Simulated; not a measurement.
Question: Name crystals whose computed values (plane-wave PAW r²SCAN) fall in these windows: highest Γ mode, no LO–TO term (cm⁻¹) 190 to 260; G_Hill (GPa) 38 to 49; Θ_D (K) 420 to 530.

Answer: 

```json
[
 {"crystal": "CaS, rock salt", "highest Γ mode, no LO–TO term (cm⁻¹)": "229", "G_Hill (GPa)": "43.2", "Θ_D (K)": "472"}
]
```
Others may fit too.

The cell was relaxed under the symmetry of its start.

Potentials: the later of the program's two PAW sets.
